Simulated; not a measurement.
Input file for the program:

Input:
```yaml
crystal:
  lattice:
    - [2.0579292591, 1.1881460117, 6.7244687327]
    - [-2.0579292591, 1.1881460117, 6.7244687327]
    - [0.0, -2.3762920234, 6.7244687327]
  atoms:
    - { symbol: Sn, position: [0.5, 0.5, 0.5] }
    - { symbol: Pb, position: [0.0, 0.0, 0.0] }
    - { symbol: S, position: [0.2470203414, 0.2470203414, 0.2470203414] }
    - { symbol: S, position: [0.7529796586, 0.7529796586, 0.7529796586] }
kpoints:
  mp_grid: { grid: [12, 12, 12] }
  band_path:
    path:
      - [[0.0, 0.0, 0.0], [0.5, 0.5, 0.5], [0.8125204422, 0.1874795578, 0.5]]  # Γ-T-H_2
      - [[0.5, -0.1874795578, 0.1874795578], [0.5, 0.0, 0.0], [0.0, 0.0, 0.0], [0.3437397789, -0.3437397789, 0.0]]  # H_0-L-Γ-S_0
      - [[0.6562602211, 0.0, 0.3437397789], [0.5, 0.0, 0.5], [0.0, 0.0, 0.0]]  # S_2-F-Γ
    npoints: 16
basis: { xc_grid: 2 }
hamiltonian:
  xc: pbesol
  pseudopotentials: { kind: paw }
scf:
  n_extra_bands: 8
  convergence: { dr2_threshold: 0.0000000001 }
  occupations: { method: gaussian, width: 0.05 }
checkpoint: { write: metal.run }
output:
  forces: true
  stress: true
  eigenvalues: true
  cutoff_correction: 700 eV
  dos:
    e_range: [-15.0, 12.0]
    de: 0.05
    nscf_kmesh: { grid: [18, 18, 18] }
    projected: { site_lists: { cell: [Pb, S, Sn] } }
```

Output (shortened):

```
basis.fft_grid_basis auto: the FFT boxes are laid along the combinations [[1, 0, -1], [0, 1, -1], [0, 0, 1]] of the cell's own vectors, 4.116, 4.116 and 7.132 …
Pseudopotential: Sn, paw, valence charge 14
Pseudopotential: Pb, paw, valence charge 14
Pseudopotential: S, paw, valence charge 6
Functional definition: PBEsol
Crystal: 4 atoms, lattice volume = 98.653 Å³
Basis set: ecut = 420 eV, 1901 PW (Γ), FFT grids on a1−a3, a2−a3, a3, exchange–correlation on 60×60×96 points (8 copies of the dense FFT grid, shifted against one another)
Bands: 28, of which v1, the nominal top of the filled ones, is band 20 counted from 1 (19 counted from 0)
Symmetry: 12 space group operations
Space group: R-3m (ITA 166), of the structure as read, at distance tolerance 4.6e-5 Å
k-points: 189 of 1728
SCF iter   1: F=—  HF=-19476.478194 eV  |F-HF|=—  |Δ(HF+E_count)|=         —  Δρ=4.41e-3  dr2=3.48e-2  ethr=1.77e-3  ⟨swp⟩=8.6  Hψ=28613  notcnv=0  defer=66
preconditioner: auto → Resta (q_TF=auto, 2.347 Å⁻¹)
SCF iter   2: F=—  HF=-19476.468430 eV  |F-HF|=—  |Δ(HF+E_count)|=   9.76e-3  Δρ=2.32e-3  dr2=9.86e-3  ethr=8.70e-5  ⟨swp⟩=1.6  Hψ=7141  notcnv=0  defer=176
SCF iter   3: F=—  HF=-19476.465693 eV  |F-HF|=—  |Δ(HF+E_count)|=   2.74e-3  Δρ=4.08e-4  dr2=2.17e-4  ethr=2.46e-5  ⟨swp⟩=2.3  Hψ=6750  notcnv=0  defer=176
SCF iter   4: F=—  HF=-19476.465637 eV  |F-HF|=—  |Δ(HF+E_count)|=   5.60e-5  Δρ=1.01e-4  dr2=1.35e-5  ethr=5.43e-7  ⟨swp⟩=2.0  Hψ=8768  notcnv=0  defer=176
SCF iter   5: F=—  HF=-19476.465616 eV  |F-HF|=—  |Δ(HF+E_count)|=   2.04e-5  Δρ=2.65e-5  dr2=4.45e-7  ethr=3.38e-8  ⟨swp⟩=3.0  Hψ=8776  notcnv=0  defer=176
SCF iter   6: F=—  HF=-19476.465616 eV  |F-HF|=—  |Δ(HF+E_count)|=   9.99e-8  Δρ=5.00e-6  dr2=3.24e-8  ethr=1.11e-9  ⟨swp⟩=2.0  Hψ=7758  notcnv=0  defer=176
SCF iter   7: F=—  HF=-19476.465616 eV  |F-HF|=—  |Δ(HF+E_count)|=   3.01e-9  Δρ=1.11e-6  dr2=8.16e-10  ethr=8.10e-11  ⟨swp⟩=2.0  Hψ=8769  notcnv=0  defer=176
SCF iter   8: F=-19476.465616 eV  HF=-19476.465616 eV  |F-HF|=2.55e-11  |Δ(HF+E_count)|=   1.18e-9  Δρ=1.85e-7  dr2=3.11e-11  ethr=1.00e-12  ⟨swp⟩=10.3  Hψ=24189  notcnv=0
SCF 1 converged in 8 iterations: F = -19476.465616 eV  dr2 = 3.11e-11
NSCF: frozen V_eff on 115 k-points
NSCF: frozen V_eff on 580 k-points
SCF converged after 8 iterations
Free energy (F): -19476.465616 eV
Harris-Foulkes:  -19476.465616 eV  (|F-HF|=2.55e-11)
Internal energy: -19476.465610 eV  (E = F + TS)
E sigma→0 (E₀):  -19476.465613 eV
Entropy (-TS):   -0.000007 eV (-0.002 meV/atom)
Estimated correction to a cutoff of 700 eV: -0.002663 eV
Fermi energy:    8.936992 eV
--- Per-component energies (eV) ---
  E_band       = -148.326708
  E_kinetic    = 685.445552
  E_local      = -2249.071636  (includes V_loc(G=0)·N_el)
  E_nonlocal   = 378.481137
  E_hartree    = 1065.950690
  E_xc         = -792.065151
  E_vxc        = -405.768561  (∫ρ·V_xc dr)
  E_paw        = -15482.660248  (= ΣΔE_a)
  E_vpaw       = -689.314714  (= ΣTr[D̂ρ^β])
  E_aug_tail   = 0.000048  (compensation charges beyond the density's cutoff)
  E_ewald      = -3083.016858
  E_core_change = 0.470855  (= ΣΔE_core)
  E_smearing   = -0.000007  (= −TS)
  E_closure    = 0.000000  (closes the sum)
  Σ components = -19476.465616   (vs F -19476.465616, Δ=0.00e0)
  [band-id]    e_kinetic+e_local+e_nonlocal+2·e_hartree+e_vxc+e_vpaw+e_augmentation_tail = -148.326794   (vs E_band -148.326708, Δ=-8.54e-5)
--- Forces (eV/Å), atoms counted from 1 ---
  atom   1  Sn     0.00000000     0.00000000     0.00000000
  atom   2  Pb     0.00000000     0.00000000     0.00000000
  atom   3  S      0.00000000     0.00000000     0.00088335
  atom   4  S      0.00000000     0.00000000    -0.00088335
  max |Σ_I F_I| component: 4.63e-18 eV/Å
--- Stress (GPa, compression-positive) ---
        0.072784       0.000000       0.000000
        0.000000       0.072784       0.000000
        0.000000       0.000000       0.080073
  P = ⅓ Tr σ = 0.0752 GPa (0.752 kbar)
--- Band table (eV; the first three rows and the last of 189) ---
  k-point 0: bands = ["-12.6500", "-12.6492", "-12.6492", "-12.6382", "-12.6382", "-8.1659", "-8.1659", "-8.1490", "-8.1220", "-8.1220", "-5.2199", "-3.9613", "-0.0660", "3.4783", "6.2973", "6.2973", "6.3017", "6.6101", "6.6101", "8.8199", "9.1456", …
  k-point 1: bands = ["-12.6504", "-12.6489", "-12.6481", "-12.6388", "-12.6380", "-8.1699", "-8.1621", "-8.1465", "-8.1258", "-8.1223", "-5.1637", "-3.9269", "-0.0014", "3.2179", "6.0752", "6.2438", "6.3009", "6.5119", "6.6052", "8.5266", "9.2436", …
  k-point 2: bands = ["-12.6538", "-12.6467", "-12.6458", "-12.6400", "-12.6368", "-8.1831", "-8.1523", "-8.1408", "-8.1327", "-8.1225", "-4.9981", "-3.8343", "0.1727", "2.6752", "5.1302", "6.0955", "6.1983", "6.2839", "7.1640", "7.8749", "10.0337", …
  k-point 188: bands = ["-12.6499", "-12.6491", "-12.6491", "-12.6381", "-12.6381", "-8.1659", "-8.1659", "-8.1483", "-8.1221", "-8.1221", "-4.7224", "-4.6885", "0.9919", "2.1648", "6.3914", "6.3914", "6.4466", "6.4466", "7.5522", "7.6921", "10.7237", …
```

Cost: roughly 100 core-seconds on shared cores.

The first step of the workflow began from a Materials Project structure, measured or hypothetical; the Crystallography Open Database copy checked does not list it. With Sn and Pb taken as one species the cell has the higher symmetry Fm-3m, so it may be an ordered model of a mixed-site phase. Whether it is the stable phase at ambient conditions was not checked. The cell was relaxed with PBEsol under the symmetry of its start; of distortions, only those at the zone centre were tested. Spin–orbit coupling is left out wherever it is not named.

Potentials: the later of the program's two PAW sets.

The program is a plane-wave DFT code.
